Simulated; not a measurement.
# Cd3Ga2O and its competing phases

These are results of DFT PBE, scalar-relativistic, plane waves, PAW, not measurements. All cells share a 420 eV cutoff and Γ-centred k meshes spaced at most about 0.3 Å⁻¹ (about 0.25 or finer for metals, 2π included). No spin polarisation.

Energies over the elements count from the elements' standard structures at the same level (O₂ as a molecule), with no fitted energy shifts.

These are static total energies at zero pressure.

The competitors are the elements and 8 reference phases of this chemical system (from databases or known types: Cd3Ga, CdGa, CdGa2O4, CdO, CdO2, Ga2O, Ga2O3, GaO), relaxed at the same level; other known phases may be missing.

The candidate was reached from: MnCd2Te3 type (P3m1).

Space group P3m1 (No. 156). a = 3.389 Å, b = 3.389 Å, c = 12.752 Å, α = 90.00°, β = 90.00°, γ = 120.00°
```
atom  site  symmetry       x       y       z
  Cd    1a       3m. 0.0000  0.0000  0.2213
  Cd    1c       3m. 0.6667  0.3333  0.5985
  Cd    1b       3m. 0.3333  0.6667  0.8483
  Ga    1a       3m. 0.0000  0.0000  0.0122
  Ga    1c       3m. 0.6667  0.3333  0.3895
   O    1b       3m. 0.3333  0.6667  0.6803
```

The lowest competing mixture at this composition:

```csv
phase,space group,source,share of atoms,ΔE_f (eV/atom)
Cd,-,element,0.5000,-0.0060
Ga,-,element,0.2222,-0.0013
Ga2O3,C2/m (No. 12),Materials Project,0.2778,-1.823
```

The lowest database cells of Cd (-0.0060) and Ga (-0.0013) lie slightly below the reference, hence the non-zero entries.

**Question.** What are the hull's energy here, the candidate's formation energy and its margin?

**Answer.** The hull lies at -0.510 eV/atom, the weighted sum of the last column. The candidate has -0.206 eV/atom, which is 0.30 eV/atom above it. The candidate matches no cell in the subsets of the Crystallography Open Database and the Materials Project at hand. A phase this far over the hull is unlikely to be made.
